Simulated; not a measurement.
The relaxed structure here is a generated cell of Rh: the first start was made by placing the elements on the sites of a structure type, and the end was not matched to a known phase here, so it may be hypothetical. Known forms of Rh include space group No. 225.

A relaxed structure of Rh. Calculation: r2SCAN (plane waves to 500 eV, PAW, scalar-relativistic).

```cif
data_Rh2
_chemical_formula_sum 'Rh2'
_space_group_name_H-M_alt 'P 1'
_space_group_IT_number 1
_cell_length_a 3.61775
_cell_length_b 3.61775
_cell_length_c 3.61775
_cell_angle_alpha 98.045
_cell_angle_beta 98.045
_cell_angle_gamma 136.062
loop_
_space_group_symop_operation_xyz
  'x, y, z'
loop_
_atom_site_label
_atom_site_type_symbol
_atom_site_fract_x
_atom_site_fract_y
_atom_site_fract_z
_atom_site_occupancy
Rh1 Rh 0.75000 0.25000 0.50000 1
Rh2 Rh 0.00000 0.00000 0.00000 1
```

Question: Determine the symmetry and give the standard cell with its independent sites.

Answer: Space group I4₁/amd, origin choice 1 (No. 141); a = b = 4.7448 Å, c = 2.7068 Å, α = β = γ = 90.00°

| atom | site | symmetry | x | y | z |
|---|---|---|---|---|---|
| Rh | 4a | -4m2 | 0.0000 | 0.0000 | 0.0000 |

This is the AFLOW prototype A_tI4_141_a (A5, as in Sn).

Question: Give the shortest distances between elements (the closest pairs, up to four, under 3.6 Å).

Answer: Rh–Rh 2.47 Å.

Volume per atom: 15.23 Å³
Band gap: no gap (metallic)
Density of states at the Fermi level: about 1.4 states/eV/atom (0.05 eV Fermi–Dirac broadening, 20×20×20 k-mesh)

No spin polarisation in the result.

The run could not lose the symmetry of its start, so the end can be a saddle point.

All atoms sit on sites fixed by symmetry, so only the cell could relax.
